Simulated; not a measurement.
## NaW, single run

Input:

```yaml
crystal:
  lattice:
    - [0.0, 2.65766, 2.65766]
    - [2.65766, 0.0, 2.65766]
    - [2.65766, 2.65766, 0.0]
  atoms:
    - { symbol: Na, position: [0.0, 0.0, 0.0] }
    - { symbol: W, position: [0.5, 0.5, 0.5] }
  symmetry: { tolerance: 0.0003 }
kpoints:
  mp_grid: { grid: [6, 6, 6], shift: [0, 0, 0] }
magnetization:
  spin_polarized: false
scf:
  occupations: { method: cold, width: 0.1933 }
  max_iter: 60
hamiltonian:
  pseudopotentials: { kind: paw }
  xc: pbe
basis:
  ecutwfc: 420
  ecutrho_ratio: 1
output:
  forces: true
  stress: true
  eigenvalues: true
```

Launch command:

```bash
dft run input.yaml --threads 1 --pin off --max-ram 2560MiB --backend cpu --events-out ev --progress --plain --runs-dir out
```

Origin of the cell: a known structure type with other elements, at an estimated volume, so it need not be a known compound.

Output (shortened):

```
Warning: basis.ecutrho_ratio = 1 (ecutrho = 420 eV) is below the records' recommended 1680 eV
settings of this run that can trade accuracy for cost: basis.ecutrho_ratio < 4. Do not mix this run's numbers with those of runs without the same settings; the input reference describes each key
Pseudopotentials: kind: paw
Pseudopotential: Na, paw, valence charge 9, recommended cutoff 420 eV (normal), Na.paw
Pseudopotential: W, paw, valence charge 14, recommended cutoff 420 eV (normal), W.paw
Functional definition: PBE
  exchange = pbe_x(kappa = kappa, mu = beta*pi^2/3)
  correlation = pbe_c(beta = beta)
Crystal: 2 atoms, lattice volume = 37.543 Å³
Basis set: ecut = 420 eV, 725 PW (Γ), exchange–correlation on 40×40×40 points (8 copies of the dense FFT grid, shifted against one another)
Bands: 16, of which v1, the nominal top of the filled ones, is band 12 counted from 1 (11 counted from 0)
Symmetry: 48 space group operations
[… 6 lines left out …]
Initial density: superposition of atomic densities (neutral atoms: chi_scale 0, normalization atom), corrected by the library's trained network
Functional: x = pbe(κ = 0.804, μ = 0.219515), c = pbe(β = 0.066725)
SCF iter   1: F=—  HF=-11865.133537 eV  Δρ=1.08e-2  dr2=5.95e-2
SCF iter   2: F=—  HF=-11865.121375 eV  S|Δr|=    0.00e0  Δρ=5.07e-3  dr2=1.21e-2
SCF iter   3: F=—  HF=-11865.118963 eV  S|Δr|=    0.00e0  Δρ=9.91e-4  dr2=2.60e-4
SCF iter   4: F=—  HF=-11865.119053 eV  S|Δr|=    0.00e0  Δρ=1.94e-4  dr2=1.75e-5
SCF iter   5: F=—  HF=-11865.118601 eV  S|Δr|=    0.00e0  Δρ=8.98e-5  dr2=3.25e-6
SCF iter   6: F=—  HF=-11865.118602 eV  S|Δr|=    0.00e0  Δρ=2.24e-5  dr2=1.94e-7
SCF iter   7: F=-11865.118602 eV  HF=-11865.118602 eV  S|Δr|=    0.00e0  Δρ=7.30e-6  dr2=9.52e-9
SCF 1 converged in 7 iterations: F = -11865.118602 eV  dr2 = 9.52e-9
SCF converged after 7 iterations
Stability not checked: this state was not tested for a lower state beside it, because cold or Methfessel-Paxton smearing, or corrected tetrahedra, fill the levels in a way that the test cannot read (fill_not_monotonic; […]
Free energy (F): -11865.118602 eV
Harris-Foulkes:  -11865.118602 eV  (|F-HF|=5.08e-9)
Internal energy: -11865.117375 eV  (E = F + TS)
E sigma→0 (E₀):  -11865.118193 eV
[… 16 lines left out …]
  Σ components = -11865.118602   (vs F -11865.118602, Δ=0.00e0)
--- Forces (eV/Å), atoms counted from 1 ---
  atom   1  Na     0.000000     0.000000    -0.000000
  atom   2  W      0.000000    -0.000000    -0.000000
  max |Σ_I F_I| component: 0.0 eV/Å
--- Stress (GPa, compression-positive) ---
       12.439372       0.000000      -0.000000
        0.000000      12.439372       0.000000
       -0.000000       0.000000      12.439372
  P = ⅓ Tr σ = 12.4394 GPa (124.394 kbar)
settings of this run that can trade accuracy for cost: basis.ecutrho_ratio < 4. Do not mix this run's numbers with those of runs without the same settings; the input reference describes each key
```

Q: Why shouldn't this run be trusted?

A: It holds a density cutoff below four times the waves': `basis.ecutrho_ratio` typed as 1. The run converged. Its numbers aren't properties of the system.

Time: 1 s on 1 thread of AMD EPYC 7R13 Processor (Zen 3) (shared host), peak memory 0.29 GiB, from the program's own first density.
